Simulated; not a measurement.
Ta2GeN in space group P6_3/mmc (No. 194; Ge on 2d, Ta on 4f, N on 2a) at seven volumes, PBEsol in a plane-wave PAW code, shape and atoms relaxed at each. One row is withheld.

```json
[
 {"V (Å³/atom)": "12.474", "P (GPa)": "27.14"},
 {"V (Å³/atom)": "12.885", "P (GPa)": "16.56"},
 {"V (Å³/atom)": "13.296", "P (GPa)": "7.58"},
 {"V (Å³/atom)": "13.708", "P (GPa)": "0.00"},
 {"V (Å³/atom)": "14.119", "P (GPa)": "?"},
 {"V (Å³/atom)": "14.530", "P (GPa)": "-11.78"},
 {"V (Å³/atom)": "14.941", "P (GPa)": "-16.14"}
]
```

Problem. Fit the shown pressures and predict the withheld one.

Solution. Third-order Birch–Murnaghan: P = (3/2)B₀(x^(7/2) − x^(5/2))[1 + (3/4)(B′ − 4)(x − 1)] with x = (V₀/V)^(2/3). Least squares on the six rows gives V₀ = 13.708 Å³/atom, B₀ = 230.4 GPa, B′ = 4.71. At V = 14.119, x = 0.9805 and P = -6.35 GPa. The run itself gave -6.40 GPa.

The start of the workflow was typed in or built on a structure type; neither database checked (COD, Materials Project) lists it. Whether it is the stable phase at ambient conditions was not checked. The cell was relaxed with PBEsol under the symmetry of its start; its stability against distortions is not shown here. The run is not spin-polarised. Spin–orbit coupling is left out wherever it is not named.

Potentials: the earlier of the program's two PAW sets. The files were generated under PBE; for other functionals the program regenerates the frozen cores, and for LDA and PBEsol the local potential too.
